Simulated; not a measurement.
LiTaO3 (LiNbO3 type, space group R3c)

```xyz
10
Lattice="2.5683 1.4828 4.6003 -2.5683 1.4828 4.6003 0.0000 -2.9656 4.6003" Properties=species:S:1:pos:R:3 pbc="T T T"
Li     0.0000     0.0000     9.7272
Li     0.0000     0.0000     2.8268
Ta     0.0000     0.0000    13.6334
Ta     0.0000     0.0000     6.7329
O     -0.6404     1.4369     8.0829
O      1.5646    -0.1638     8.0829
O     -0.9242    -1.2731     8.0829
O      1.0037     1.3190     5.7827
O      0.6404    -1.5287     5.7827
O     -1.6442     0.2097     5.7827
```

The slice is a (1 -1 0 2) plane (indices of the conventional cell) through the point (0.205, 0.205, 0.205) (fractional), spanned by u = [1 0 -1] and v = [010] in vectors of this cell: u (5.14 Å) and v (5.47 Å, at 90° to u). It covers one period; positions are fractions (u, v).

Computed with r2SCAN (plane waves to 500 eV, PAW, scalar-relativistic). k mesh 8×8×8. Near the nuclei the fields are pseudised (PAW); where an atom keeps semicore shells as valence, they peak there. LiTaO3 is run without spin polarisation. LiTaO3 was relaxed with its symmetry unable to fall. Spin-orbit coupling is left out, though Ta is heavy.

Question: Sketch the electrostatic potential energy of an electron, from the cell's mean on this plane as a map.

Answer: 
```
|xxx.+#%###***##*:xx|
|xxx-#%@@%%%%%@%#=xx|
| .-*%@@@@@%%@@@%*=.|
|++*%@@@@@@%@@@@@%*+|
|*#%@@@@@%%%%@@@%#*+|
|+#%%@@%#*++*#%#xxxx|
|x*#%%%#+-. -+#+xxxx|
|x+*###+:xxxx:+xxxxx|
|x+*##*-xxxxxx-=xxxx|
|=**##*:xxxxxx-+xxxx|
|*##%%*-xxxxxx=##***|
|%%%@@%+:xxxx:+%@%%%|
|%@@@@@#+:  :+#@@@@%|
|@@@@@@%#*++*#%@@@@%|
|%%@@@@@%##***#@@@%%|
|+*#%%@@%#*xxxx*%%#+|
| :=*%%%%#=xxxxx**=:|
|xxx-*###*-xxxxx+=xx|
|xxx.+##**=xxxxx=:xx|
|xxx =###*+-xxx*+ xx|
```
Scale: ten equal steps from 3.24 (start of ' ') to 10.04 (end of '@'), in the order ' .:-=+*#%@'. Values: electrostatic potential energy of an electron, from the cell's mean, in eV. The map has 19 points along u (one character each, u = 0 at the left) and 20 along v (v = 0 in the bottom row). Points within 0.8 Å of a nucleus are blanked (x), as the pseudised field means little there. The zero, the cell's mean, hangs on the PAW cores.
